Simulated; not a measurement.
The cell whose phonons are given is a generated cell of Cu: the first start was made by placing the elements on the sites of a structure type, and the end was not matched to a known phase here, so it may be hypothetical. Known forms of Cu include space group No. 225.

Phonons of a relaxed structure of Cu by density-functional perturbation theory (low response-accuracy setting, no LO–TO term) at Γ and zone-boundary points with q components 0 or ½ of the primitive reciprocal vectors. Level of theory: PBEsol (plane waves to 420 eV, PAW, scalar-relativistic). Γ-centred k-mesh 22×22×12, Fermi–Dirac smearing 0.05 eV. The values are rounded to 5 cm⁻¹; in metals and narrow-gap cells they move by 10 % and more with mesh and smearing.

```
Cu
1.0
    2.51157     0.00000     0.00000
   -1.25578     2.17508     0.00000
    0.00000     0.00000     4.14435
Cu
2
Direct
  0.33333   0.66667   0.25000
  0.66667   0.33333   0.75000
```

Space group P6₃/mmc (No. 194), hcp (Mg type).

```csv
q,wavenumbers (cm⁻¹; i marks imaginary)
Γ,"0 (×3), 105 (×2), 255"
"M (½, 0, 0)","125, 140, 180, 205, 235, 255"
"A (0, 0, ½)","80 (×4), 190 (×2)"
"L (½, 0, ½)","150 (×2), 155 (×2), 260 (×2)"
```

Task: What do these wavenumbers say about the structure?

Result: No instability shows at these points (nothing beyond 15i cm⁻¹, the threshold used here). Other wavevectors were not sampled, so this does not prove stability.

No spin polarisation in the result.
